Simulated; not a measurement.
Consider the following.

TiNi3:
```
CELL_PARAMETERS angstrom
      5.03428     0.00000     0.00000
     -2.51714     4.35981     0.00000
      0.00000     0.00000     4.10864
ATOMIC_POSITIONS crystal
  Ni 0.83800 0.67601 0.25000
  Ni 0.16200 0.83800 0.75000
  Ni 0.32399 0.16200 0.25000
  Ni 0.16200 0.32399 0.75000
  Ni 0.83800 0.16200 0.25000
  Ni 0.67601 0.83800 0.75000
  Ti 0.33333 0.66667 0.25000
  Ti 0.66667 0.33333 0.75000
```

This is the PBEsol-relaxed structure.

All from DFT-PBEsol with PAW potentials, unless another level is named. Predict the formation energy from the elements (no fitted shifts).

-0.50 eV/atom.

And the density of states at the Fermi level?

0.26 states/eV per atom (mean over ±0.08 eV).

Space group P6_3/mmc. The start of the workflow was typed in or built on a structure type; the Crystallography Open Database files this formula in space group No. 194, but the cells were not matched. Its standing as an ambient phase is unchecked. The PBEsol relaxation kept the symmetry of its start; whether a distortion lowers the energy is not shown. The workflow began spin-polarised and lost its moments. The references are the lowest solids computed at this level, not always the standard phases.

Potentials: the earlier of the program's two PAW sets. The files were generated under PBE; for other functionals the program regenerates the frozen cores, and for LDA and PBEsol the local potential too.
